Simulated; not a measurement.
YB (rock salt, space group No. 225) at seven volumes, r²SCAN in a plane-wave PAW code, scaled uniformly. One row is withheld.

```json
[
 {"V (Å³/atom)": "17.581", "P (GPa)": "10.06"},
 {"V (Å³/atom)": "18.160", "P (GPa)": "?"},
 {"V (Å³/atom)": "18.740", "P (GPa)": "2.88"},
 {"V (Å³/atom)": "19.320", "P (GPa)": "0.00"},
 {"V (Å³/atom)": "19.899", "P (GPa)": "-2.50"},
 {"V (Å³/atom)": "20.479", "P (GPa)": "-4.67"},
 {"V (Å³/atom)": "21.058", "P (GPa)": "-6.54"}
]
```

Question: Fit the shown pressures and predict the withheld one.

Answer: Third-order Birch–Murnaghan: P = (3/2)B₀(x^(7/2) − x^(5/2))[1 + (3/4)(B′ − 4)(x − 1)] with x = (V₀/V)^(2/3). Least squares on the six rows gives V₀ = 19.319 Å³/atom, B₀ = 89.34 GPa, B′ = 3.77. At V = 18.160, x = 1.0421 and P = 6.21 GPa. The run itself gave 6.22 GPa.

Space group Fm-3m (rock salt). The cell is a constructed one: a structure type filled with these elements; neither database checked (COD, Materials Project) lists it. Whether it is the stable phase at ambient conditions was not checked. Symmetry was held in the r²SCAN relaxation. At this level the phase is mechanically unstable. No spin polarisation was allowed.

Potentials: the earlier of the program's two PAW sets. The files were generated under PBE; for other functionals the program regenerates the frozen cores, and for LDA and PBEsol the local potential too.
